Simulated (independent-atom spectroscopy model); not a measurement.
X-ray reflectivity of Al₂O₃ / Sc / SiO₂ / Cu / InP

Model calculation of the specular X-ray reflectivity by Parratt recursion with Névot-Croce roughness and Henke factors; no beam divergence or background; θ is the grazing angle of incidence, not 2θ. Photon energy 10000 eV; layers from the top.

```csv
layer,density (g/cm³),thickness (nm),roughness of its top (nm)
Al₂O₃,3.87,11.8,0.24
Sc,2.58,3.62,0.36
SiO₂,2.07,18.1,0.14
Cu,8.33,2.71,0.8
InP,4.81,substrate,0.59
```

```csv
θ (°),log₁₀ R
0.07,0.00
0.09,0.00
0.11,0.00
0.13,-0.01
0.15,-0.01
0.17,-0.01
0.19,-0.05
0.21,-0.06
0.23,-0.05
0.25,-0.40
0.27,-1.29
0.29,-0.61
0.31,-0.69
0.33,-1.20
0.35,-1.81
0.37,-1.29
0.39,-1.28
0.41,-1.75
0.43,-2.47
0.45,-1.64
0.47,-1.42
0.49,-1.55
0.51,-2.12
0.53,-2.94
0.55,-2.06
0.57,-1.85
0.59,-2.01
0.61,-2.54
0.63,-2.80
0.65,-2.35
0.67,-2.26
0.69,-2.55
0.71,-3.36
0.73,-2.93
0.75,-2.47
0.77,-2.42
0.79,-2.70
0.81,-3.63
0.83,-3.66
0.85,-2.93
0.87,-2.82
0.89,-3.07
0.91,-3.81
0.93,-3.91
0.95,-3.36
0.97,-3.32
0.99,-3.74
1.01,-4.93
1.03,-3.73
1.05,-3.34
```

The reflectivity stays below one half from 0.25° on. Away from its ends the grid shows 9 minima deeper than 0.02 in log₁₀ R, and log₁₀ R is -3.3 at 1.05°.
